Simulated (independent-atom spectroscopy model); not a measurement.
**La₅NiPb₃: electron backscattering and penetration**

Material: La₅NiPb₃, density 7.871 g/cm³ (from a DFT-relaxed cell). Simulated by single-scattering Monte Carlo in a thick homogeneous target (6000 tracks per energy, so values carry statistical noise): Dirac partial-wave elastic cross sections of free atoms and continuous slowing down by the Joy-Luo formula, without straggling or secondary electrons. Tracks are followed down to 3 % of the beam energy or 100 eV, whichever is larger.

Input settings:

```yaml
task: "sem"
elements: ["La", "Ni", "Pb"]
counts: [5, 1, 3]
density: 7.871   # g/cm^3
beam_energy: [3, 15, 20]   # keV
tilt: 60   # deg
```

Beam tilt 60° from the normal.

```
beam (keV)  backscatter coefficient  mean exit energy / beam energy  depth holding 99 % of tracks (nm)  median deposition depth (nm)  radius holding 90 % of exits (nm)
         3                     0.58                            0.77                                 70                            15                                 39
        15                     0.61                            0.82                                720                           190                                410
        20                     0.61                            0.83                               1200                           300                                630
```

Run: 0.85 s of CPU time on 1 thread of Intel(R) Xeon(R) Processor @ 2.60GHz (shared host), peak memory 0.87 GiB.
